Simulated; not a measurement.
**Si under strains and displacements**

Computed with DFT PBEsol, scalar-relativistic, plane waves, PAW.

Plane waves to 420 eV, a k mesh through Γ of 20×20×20 on the computed 1-atom cell and Gaussian smearing (0.10 eV); no spin polarisation.

Reference cell:

```
Si
1.0
    -1.62691    1.62691    1.32033
     1.62691   -1.62691    1.32033
     1.62691    1.62691   -1.32033
Si
1
Direct
  0.00000 0.00000 0.00000
```

Each variant moves atoms of this cell by the vectors given, if any (Å), and then applies a symmetric strain (tensor components, Cartesian axes). The reference cell isn't relaxed at this level. Energies are per atom at zero smearing, counted from the lowest variant. Pressure is positive in compression.

1. strain (xx yy zz yz xz xy, %) 1.99 1.99 -7.01 0.00 0.00 0.00
2. strain (xx yy zz yz xz xy, %) -1.15 -1.15 4.85 0.00 0.00 0.00
3. strain (xx yy zz yz xz xy, %) 1.23 1.23 2.73 0.00 0.00 0.00

```csv
result,ΔE (meV/atom),P (GPa)
A,0.2,-3.85
B,0.0,-1.41
C,19.1,6.10
```

Question: Which variant gave which result?

Answer: A is 3, B is 2, C is 1. The pressure falls as the cell grows: from the smallest volume to the largest the variants are 1, 2, 3.

This form isn't the element's structure at ambient conditions.

Timing: 3 timed runs behind this (PBEsol single point) needed 10 to 12 s of wall time each, on one thread (processor not recorded). Launch command: `dft run input.yaml --threads 1 --pin off --max-ram 1331MiB --backend cpu --events-out ev --progress --plain --runs-dir out`. The program was a development build.
